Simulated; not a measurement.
## Trial structures of Rb3YBr6

Rb3YBr6 was placed in 5 structures, taken from a database of computed structures, borrowed from other compounds or built from prototypes, and relaxed with PBEsol and then r2SCAN+rVV10 in a plane-wave code, symmetry kept. Energies are static, from a final single point; gaps are the least over its mesh and special points. Computed values for non-magnetic cells; some structures come from databases, others from prototypes and may be hypothetical.

```csv
start,ends in,volume (Å³/atom),"energy, r2SCAN+rVV10 (meV/atom)","gap, r2SCAN+rVV10 (eV)",shaken (PBEsol)
Na3GdBr6 type (No. 146),R3,39.62,0,4.99,not tested
Li3ErBr6 type (No. 5),C2,42.80,27,4.99,not tested
Cs3YF6 type (No. 139),I4/mmm,47.55,128,4.03,not tested
database cell Fm-3m (10 atoms),Fm-3m,41.58,56,4.52,not tested
K3RuF6 type (No. 139),Fm-3m,41.51,56,4.52,not tested
```
Energies count from the lowest cell; the last column tells what a randomly displaced small cell does when relaxed without symmetry, which tests only the distortions that fit it.

Of the symmetric cells the lowest is the one started from Na3GdBr6 type (No. 146), which ends in R3 (No. 146), 27 meV an atom below the next (Li3ErBr6 type (No. 5)). Other structures, not tried here, could lie lower.

The start from database cell Fm-3m (10 atoms) relaxes into the same structure as K3RuF6 type (No. 139).

The cells in order of energy (the first three):
- Na3GdBr6 type (No. 146): R3, 39.62 Å³ an atom. Around Rb lie 6 Br at 3.37–3.68 Å; around Rb lie 6 Br at 3.26–3.34 Å; around Rb lie 6 Br at 3.43–3.54 Å; around Y lie 6 Br at 2.79–2.80 Å; around Br lie 1 Y at 2.79 Å and 3 Rb at 3.34–3.68 Å; around Br lie 1 Y at 2.80 Å and 3 Rb at 3.26–3.54 Å.
- Li3ErBr6 type (No. 5): C2, 42.80 Å³ an atom. Around Rb lie 6 Br at 3.36–3.40 Å; around Rb lie 6 Br at 3.37–3.42 Å; around Rb lie 6 Br at 3.40–3.48 Å; around Y lie 6 Br at 2.80–2.82 Å; around Br lie 1 Y at 2.82 Å and 3 Rb at 3.37–3.48 Å; around Br lie 1 Y at 2.81 Å and 3 Rb at 3.40–3.42 Å; around Br lie 1 Y at 2.80 Å and 3 Rb at 3.36–3.40 Å.
- K3RuF6 type (No. 139): Fm-3m, 41.51 Å³ an atom. Rb is surrounded by 12 Br at 4.19 Å; Rb is surrounded by 6 Br at 3.16 Å; Y is surrounded by 6 Br at 2.76 Å; Br is surrounded by 1 Y at 2.76 Å and 5 Rb at 3.16–4.19 Å.

The lowest symmetric cell:
```
Rb Y Br
1.0
     4.17520    2.41055    6.56182
    -4.17520    2.41055    6.56182
     0.00000   -4.82110    6.56182
Rb Y Br
3 1 6
Direct
  0.70928 0.70928 0.70928
  0.48584 0.48584 0.48584
  0.21864 0.21864 0.21864
  0.99308 0.99308 0.99308
  0.66734 0.86093 0.22282
  0.22282 0.66734 0.86093
  0.86093 0.22282 0.66734
  0.11209 0.79707 0.32772
  0.79707 0.32772 0.11209
  0.32772 0.11209 0.79707
```

Spin-orbit coupling is left out.

For some runs the program warns that the potential is rough where the density is thin, which bears on the empty states there.

Wall times with 10 atoms in the input: PBEsol relaxation (5 runs), 14 s to 1.8 min each; r2SCAN+rVV10 single point (5 runs), 17 to 71 s each; r2SCAN+rVV10 relaxation (5 runs), 52 s to 5.5 min each. They ran on 4 threads of various AMD EPYC, Arm Neoverse and Intel Xeon processors. Launch command: `dft run input.yaml --threads 4 --pin off --max-ram 4608MiB --backend cpu --events-out ev --progress --plain --runs-dir out`. Each time covers all that its run computed. The hosts were shared, so the times are rough. The program was a development build.
